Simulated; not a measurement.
# Stress against strain in GaIr

```
CELL_PARAMETERS angstrom
3.00400 0.00000 0.00000
0.00000 3.00400 0.00000
0.00000 0.00000 3.00400
ATOMIC_POSITIONS crystal
Ga 0.00000 0.00000 0.00000
Ir 0.50000 0.50000 0.50000
```

Atom numbers follow the list: Ga1, Ir2.

The cell is COD entry 1523837, as deposited and not checked against the literature; nothing was relaxed.

No spin–orbit coupling, which matters for the heavy atoms here.

The calculation used DFT, PBEsol, all-electron LAPW, scalar-relativistic.

Sampling and basis: a Γ-centred 12×12×12 k mesh, Fermi–Dirac smearing of 0.05 eV, basis error target 0.25 meV/atom, no spin polarisation.

The strain is applied along the Cartesian axes of the cell as listed (the other components stay zero). Fractional coordinates are held (clamped ions).

σ is the change of stress from the unstrained cell, whose pressure is 4.04 GPa (positive in compression); in σ tension is positive, so slopes are stress–strain coefficients at that pressure. In a metal the k mesh adds noise.

Only quantities that a quadratic follows smoothly over the whole series are listed; rougher ones are left out.

```tsv
εzz	σzz (GPa)	σxx (GPa)
-0.0200	-7.79	-4.51
-0.0100	-3.70	-2.21
0.0000	0.00	0.00
0.0200	5.37	4.73
```

Fit the series and read off the stiffness at zero strain.

Least-squares fits y = p0 + p1 x + p2 x² to the rows give σzz (GPa): p1 = 330, p2 = -2900; σxx (GPa): p1 = 230, p2 = 210. So C11 = 330 GPa and C12 = 230 GPa, which gives B = (C11 + 2 C12)/3 = 263 GPa.

One run, at εzz = 0.0100, is withheld. Predict its row.

The fits give 2.96, 2.36; the run gave 3.05, 2.30.

Cost: 5 timed runs behind this (inputs of 2 atoms) needed 48 to 91 s of wall time each (median 87 s), on one thread of Arm Neoverse V2 or Intel Xeon Platinum 8488C (Sapphire Rapids). Launch command: `dft run input.yaml --threads 1 --pin off --max-ram 3072MiB --backend cpu --events-out ev --progress --plain --runs-dir out`. The hosts were shared, and the program was a development build.
